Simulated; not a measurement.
BaTiO₃:
```xyz
5
Lattice="0.0000 2.8291 -2.8395 0.0000 2.8291 2.8395 3.9498 0.0000 0.0000" Properties=species:S:1:pos:R:3 pbc="T T T"
Ba     0.0000     2.8291    -2.8181
Ti     1.9749     2.8291     0.0939
O      1.9749     4.2183     1.3392
O      1.9749     1.4398     1.3392
O      0.0000     2.8291    -0.0684
```

Relaxed with PBEsol. Special points in fractions of this cell's reciprocal vectors: Γ (0.000, 0.000, 0.000); Y (-0.500, 0.500, 0.000); C0 (-0.498, 0.502, 0.000); Σ0 (0.498, 0.498, 0.000); Z (0.000, 0.000, 0.500); A0 (0.498, 0.498, 0.500); E0 (-0.498, 0.502, 0.500); T (-0.500, 0.500, 0.500); S (0.000, 0.500, 0.000); R (0.000, 0.500, 0.500).

### Question
List the band energies nearest the valence-band maximum at these points for PBEsol with spin–orbit coupling (plane waves, PAW).

### Answer
In eV from the valence-band maximum; about four levels below and three above (degenerate sets whole), none deeper than 8.9 eV; points with the same levels are listed once.

| k | below | above |
|---|---|---|
| Γ | -0.36 -0.36 -0.28 -0.28 | 2.15 2.15 2.34 2.34 |
| Y | -0.77 -0.77 -0.19 -0.19 | 3.81 3.81 3.86 3.86 |
| Z | -1.08 -1.08 -0.94 -0.94 | 2.52 2.52 3.76 3.76 |
| A0 | -0.02 -0.02 0.00 0.00 | 4.40 4.40 4.43 4.43 |
| S | -0.88 -0.88 -0.73 -0.73 | 2.36 2.36 3.79 3.79 |
| R | -0.80 -0.80 -0.05 -0.05 | 3.85 3.85 3.87 3.87 |

Space group Amm2. This is a known low-temperature phase of the composition, computed here at zero pressure and temperature. Symmetry was held in the PBEsol relaxation; whether a distortion lowers the energy is not shown. The run is not spin-polarised.

Potentials: the earlier of the program's two PAW sets. The files were generated under PBE; for other functionals the program regenerates the frozen cores, and for LDA and PBEsol the local potential too.
